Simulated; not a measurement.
TiAs4Ge2:
```
CELL_PARAMETERS angstrom
      3.79227     0.00000     0.00000
     -1.89613     3.28420     0.00000
      0.00000     0.00000    46.00000
ATOMIC_POSITIONS crystal
  As 0.33333 0.66667 0.39186
  Ge 0.66667 0.33333 0.41656
  As 0.66667 0.33333 0.46938
  Ti 0.00000 0.00000 0.50000
  As 0.33333 0.66667 0.53062
  Ge 0.33333 0.66667 0.58344
  As 0.66667 0.33333 0.60814
```
The layer is periodic in x and y and isolated along z.

Relaxed with PBE.

**Question.** Decompose the optical modes at Γ and say which are infrared and Raman allowed.

**Answer.** Point group -3m: 3A1g + 3A2u + 3Eg + 3Eu. Infrared: A2u, Eu. Raman: A1g, Eg.

**Question.** Assign frequencies (DFPT, PBE (plane waves, PAW)).

**Answer.** Eg 34, Eu 50, A1g 80, Eg 132, A2u 159, Eu 197, A1g 217, Eg 251, Eu 251, A2u 260, A2u 294, A1g 298 cm⁻¹.

Space group P-3m1 (MA2Z4 (octahedral core, outer Z over the far inner Z)-type). The layer was typed in or built on a layer type; whether it exists free-standing was not checked. The PBE relaxation kept the symmetry of its start; its stability against distortions is not shown here. The run is not spin-polarised. As this level gives no gap, phonon frequencies hold no LO–TO term and depend on the k-mesh and smearing (Fermi–Dirac, 0.1 eV here).

Potentials: the later of the program's two PAW sets.
